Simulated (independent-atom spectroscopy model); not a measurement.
**Angle-resolved photoemission from 1.8 nm Ta on Si**

Model calculation of the angle-resolved photoelectron peak ratio of a uniform film on a substrate, with effective attenuation lengths from TPP-2M inelastic mean free paths (nominal band gaps) corrected for elastic scattering by the single-scattering albedo, Dirac-Hartree-Slater cross sections, magic-angle geometry in the dipole approximation. Angles are from the surface normal. Film Ta (15.36 g/cm³) on Si (2.33 g/cm³), photon energy 5414.7 eV, peaks Ta 3d5/2 (film) and Si 1s (substrate).

Attenuation lengths: 3.88 nm for the film peak in the film, 3.78 nm for the substrate peak in the film and 6.42 nm in the substrate.

The ratio is R = R∞·[1 − exp(−d/(L_f cos θ))]/exp(−d/(L_s cos θ)), with L_f and L_s the first two lengths and R∞ = 2.140 the ratio of the bulk signals, which holds the third.

| emission angle (°) | film/substrate ratio |
| --- | --- |
| 0 | 1.28 |
| 10 | 1.31 |
| 20 | 1.39 |
| 30 | 1.54 |
| 40 | 1.81 |
| 45 | 2.02 |
| 50 | 2.31 |
| 55 | 2.73 |
